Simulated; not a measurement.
An input:

Input:
```yaml
crystal:
  lattice:
    - [3.2798658669, 0.0, 0.0]
    - [-1.6399329334, 2.8404471617, 0.0]
    - [0.0, 0.0, 5.2943375291]
  atoms:
    - { symbol: Zn, position: [0.6666666667, 0.3333333333, 0.5006511862] }
    - { symbol: Zn, position: [0.3333333333, 0.6666666667, 0.0006511862] }
    - { symbol: O, position: [0.6666666667, 0.3333333333, 0.8796588138] }
    - { symbol: O, position: [0.3333333333, 0.6666666667, 0.3796588138] }
kpoints:
  mp_grid: { grid: [10, 10, 5] }
  band_path:
    path:
      - [[0.0, 0.0, 0.0], [0.5, 0.0, 0.0], [0.3333333333, 0.3333333333, 0.0], [0.0, 0.0, 0.0], [0.0, 0.0, 0.5], [0.5, 0.0, 0.5], [0.3333333333, 0.3333333333, 0.5], [0.0, 0.0, 0.5]]  # Γ-M-K-Γ-A-L-H-A
      - [[0.5, 0.0, 0.5], [0.5, 0.0, 0.0]]  # L-M
      - [[0.3333333333, 0.3333333333, 0.5], [0.3333333333, 0.3333333333, 0.0]]  # H-K
      - [VBM, CBM]
    npoints: 12
basis: { xc_grid: 2 }
hamiltonian:
  xc: pbe
  pseudopotentials: { paw: { folder: ./paw }, kind: paw }
scf:
  n_extra_bands: 8
  convergence: { dr2_threshold: 0.0000000001 }
  occupations: { method: fixed }
checkpoint: { write: static.run }
output:
  forces: true
  stress: true
  eigenvalues: true
  cutoff_correction: 700 eV
  dos:
    e_range: [-15.0, 12.0]
    de: 0.05
    nscf_kmesh: { grid: [15, 15, 8] }
    projected: { site_lists: { cell: [O, Zn] } }
```

**Question.** How many symmetry operations and irreducible k-points will the run report?

**Answer.** 12 operations, 42 of 500 k-points.

**Question.** With a cutoff of 420 eV, how many plane waves at Γ?

**Answer.** 989.

It took very roughly 28 core-seconds on shared server cores.

Space group P6_3mc (wurtzite). The PBE relaxation kept the symmetry of its start.

Potentials: the earlier of the program's two PAW sets.

The program is a plane-wave DFT code.
